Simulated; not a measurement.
## AcSi3 under several functionals and dispersion corrections (calculated)

Starting cell:

Space group P6_3/mmc (No. 194). a = 6.513 Å, b = 6.513 Å, c = 4.649 Å, α = 90.00°, β = 90.00°, γ = 120.00°
```tsv
atom	site	symmetry	x	y	z
Ac	2d	-6m2	0.3333	0.6667	0.7500
Si	6h	mm2	0.1284	0.2568	0.2500
```

Plane waves and PAW, scalar-relativistic (no spin–orbit coupling), 4×4×6 k-mesh. No spin polarisation. In the setting of the table the starting cell (space group P6_3/mmc) has 6.513 × 6.513 × 4.649 Å, angles 90.0 / 90.0 / 120.0°. Each functional was followed to zero pressure with shape and atoms relaxed, then fitted over four more volumes from -2 to +6 % of it.

Q: What cell, stiffness and gap does each give?

A: 
```tsv
functional	V0 (Å³/atom)	cell	B0 (GPa)	B′ from the pressures	gap on the mesh	cutoff (eV)
r2SCAN + D4	21.02	6.498 × 6.498 × 4.599 Å, angles 90.0 / 90.0 / 120.0°	81	4.2	zero (metallic on this mesh)	600
r2SCAN + D3(BJ)-ATM	20.99	6.495 × 6.495 × 4.596 Å, angles 90.0 / 90.0 / 120.0°	81	4.2	zero (metallic on this mesh)	600
```

Pairwise dispersion terms leave out the screening by a metal's electrons, and so tend to pull metals in too far. Of 3 runs of this kind 1 is left out: 1 is in doubt (a loose fit, a gap or moment that comes and goes along the fit, no cell at zero pressure, a state that may not be the lowest or a known fault).

Caveats: pairwise dispersion coefficients are little tested past Rn; the starting cell was relaxed in this study with PBE, without a dispersion term; the structure was taken from the Materials Project database, whose cells are computed, and wasn't matched to a measured crystal.

Points behind the fit for r2SCAN + D3(BJ)-ATM:

| V (Å³/atom) | E − Emin (meV/atom) | P (GPa) |
| --- | --- | --- |
| 20.569 | 2.17 | 1.70 |
| 20.989 | 0.00 | 0.00 |
| 21.409 | 2.10 | -1.56 |
| 21.829 | 8.05 | -2.96 |
| 22.248 | 17.49 | -4.20 |

Timing: 12 of the runs behind this (inputs of 8 atoms) took 12 to 17 s of wall time each (median 16 s), on 8 threads of Arm Neoverse V1. Launch command: `dft run input.yaml --threads 8 --pin off --max-ram 12288MiB --backend cpu --events-out ev --progress --plain --runs-dir out`. The hosts were shared with other jobs. The program was a development build.
